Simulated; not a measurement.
MgSe:
```
CELL_PARAMETERS angstrom
      4.17183     0.00000     0.00000
     -2.08591     3.61291     0.00000
      0.00000     0.00000     6.71466
ATOMIC_POSITIONS crystal
  Mg 0.66667 0.33333 0.49777
  Mg 0.33333 0.66667 0.99777
  Se 0.66667 0.33333 0.87723
  Se 0.33333 0.66667 0.37723
```

Tensor components refer to the Cartesian frame of this cell.

Problem. Give the proper piezoelectric stress tensor with relaxed ions from DFT-LDA with PAW potentials.

Solution. In C/m², rows x, y, z, Voigt columns; mesh uncertainty up to 0.00.
```
 0.00   0.00   0.00   0.00  -0.16   0.00
 0.00   0.00   0.00  -0.16   0.00   0.00
-0.22  -0.22   0.51   0.00   0.00   0.00
```

The elastic tensor of the same run (GPa):

```
73.0  43.6  37.8   0.0   0.0   0.0
43.6  73.0  37.8   0.0   0.0   0.0
37.8  37.8  72.6   0.0   0.0   0.0
 0.0   0.0   0.0  14.1   0.0   0.0
 0.0   0.0   0.0   0.0  14.1   0.0
 0.0   0.0   0.0   0.0   0.0  14.7
```

Problem. Convert to strain constants d = e·S.

Solution. In pC/N:
```
  0.0    0.0    0.0    0.0  -11.4    0.0
  0.0    0.0    0.0  -11.4    0.0    0.0
 -6.2   -6.2   13.5    0.0    0.0    0.0
```

Space group P6_3mc (wurtzite). The workflow started from a Materials Project entry (that database holds measured and hypothetical structures alike); the Crystallography Open Database copy checked does not list it. COD files the formula under space group No. 225, so this cell is another polymorph or a model. Whether it is the stable phase at ambient conditions was not checked. The LDA relaxation kept the symmetry of its start; phonons on a q-mesh show no instability.

Potentials: the later of the program's two PAW sets.
